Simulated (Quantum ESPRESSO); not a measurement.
**How field gradients follow strain in Ba₂CaTeO₆ (Fm-3m)**

```yaml
crystal:
  lattice:
    - [0.00000, 4.25432, 4.25432]
    - [4.25432, 0.00000, 4.25432]
    - [4.25432, 4.25432, 0.00000]
  atoms:
    - { symbol: Ba, position: [0.75000, 0.75000, 0.75000] }
    - { symbol: Ba, position: [0.25000, 0.25000, 0.25000] }
    - { symbol: Ca, position: [0.00000, 0.00000, 0.00000] }
    - { symbol: Te, position: [0.50000, 0.50000, 0.50000] }
    - { symbol: O, position: [0.73359, 0.26641, 0.73359] }
    - { symbol: O, position: [0.26641, 0.73359, 0.26641] }
    - { symbol: O, position: [0.73359, 0.26641, 0.26641] }
    - { symbol: O, position: [0.26641, 0.73359, 0.73359] }
    - { symbol: O, position: [0.73359, 0.73359, 0.26641] }
    - { symbol: O, position: [0.26641, 0.26641, 0.73359] }
```
The cell was made here from a computed Materials Project entry: atoms relaxed in the unchanged cell (PBE without dispersion, pw.x of a modified build of Quantum ESPRESSO, symmetry kept). The parent is Ba2CaTeO6 in Fm-3m; whether this form has been observed was not checked. Stability against distortions was not tested.

The last row's change in full: strained by +2 % along the cube axis and by -1 % across it, atoms relaxed (PBE, pw.x of Quantum ESPRESSO); the other rows go along the same path.

Method: field gradients by a PBE PAW density (pw.x of Quantum ESPRESSO, JTH datasets) with the all-electron reconstruction of Petrilli and co-workers, 22.5 Ha, k-mesh 5×5×5 through Γ. Values are those of the named site's first atom. Cores are frozen. Against all-electron runs on small test molecules, this scheme's |Vzz| missed by −2 to +6 % on O. Ba, Ca, Te had no test against all-electron runs. Spin–orbit coupling is left out, a limit on Ba, Te. The structure is static (0 K, no zero-point motion).

Unchanged cell: Vzz Ba (a.u.) = 0.000, Vzz Ca (a.u.) = 0.000, Vzz Te (a.u.) = 0.000, Vzz O1 (a.u.) = 1.192, Vzz O2 (a.u.) = 1.192.

Task: How do these values move along the path (axial strain (%): -2, +2)?

Result: 
```tsv
axial strain (%)	Vzz Ba (a.u.)	Vzz Ca (a.u.)	Vzz Te (a.u.)	Vzz O1 (a.u.)	Vzz O2 (a.u.)
-2	-0.014	-0.223	-0.205	1.196	1.180
0	0.000	0.000	0.000	1.192	1.192
+2	0.035	0.213	0.185	1.185	1.201
```

As single numbers, gradients under 0.02 a.u. lie near what cutoff and mesh leave (some 0.003 a.u. in our sweeps); these rows share cutoff and mesh counts, so their differences are steadier.
